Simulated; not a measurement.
HfO$_{2}$:
```cif
data_Hf4O8
_chemical_formula_sum 'Hf4 O8'
_space_group_name_H-M_alt 'Pnma'
_space_group_IT_number 62
_space_group_name_Hall '-P 2ac 2n'
_cell_length_a 5.54068
_cell_length_b 3.31669
_cell_length_c 6.46826
_cell_angle_alpha 90.000
_cell_angle_beta 90.000
_cell_angle_gamma 90.000
loop_
_space_group_symop_operation_xyz
  'x, y, z'
  '-x, -y, -z'
  '-x+1/2, -y, z+1/2'
  'x+1/2, y, -z+1/2'
  'x+1/2, -y+1/2, -z+1/2'
  '-x+1/2, y+1/2, z+1/2'
  '-x, y+1/2, -z'
  'x, -y+1/2, z'
loop_
_atom_site_label
_atom_site_type_symbol
_atom_site_symmetry_multiplicity
_atom_site_Wyckoff_symbol
_atom_site_fract_x
_atom_site_fract_y
_atom_site_fract_z
_atom_site_occupancy
Hf1 Hf 4 c 0.25212 0.25000 0.39102 1
O1 O 4 c 0.02248 0.25000 0.65959 1
O2 O 4 c 0.13979 0.25000 0.07567 1
```

Relaxed at zero pressure with r²SCAN (plane waves, PAW).

Task: The volume is raised by 3 % and shape and atoms relax at that volume. What pressure results, and how do the axes share the change?

Result: -6.5 GPa; a 0.5 %, b 1.4 %, c 1.1 %; the energy rises by 6 meV/atom.

Task: The gap sampled on the k-mesh is 3.98 eV before. And after?

Result: 4.03 eV.

Task: Give the new structure.

Result: 
Space group Pnma (No. 62); a = 5.569 Å, b = 3.362 Å, c = 6.539 Å, α = β = γ = 90.00°

```csv
atom,site,symmetry,x,y,z
Hf,4c,.m.,0.2495,0.2500,0.3952
O,4c,.m.,0.0183,0.2500,0.6565
O,4c,.m.,0.1384,0.2500,0.0785
```

The phase is kept; no other phase was compared at this pressure.

The workflow started from a Materials Project entry (that database holds measured and hypothetical structures alike); the Crystallography Open Database copy checked does not list it. It is not the phase usual at ambient conditions (monoclinic, space group No. 14). Symmetry was held in the r²SCAN relaxation; of distortions, only those at the zone centre were tested. The run is not spin-polarised. Scalar-relativistic: spin–orbit coupling is off unless named, which matters more the heavier the elements.

Potentials: the later of the program's two PAW sets.
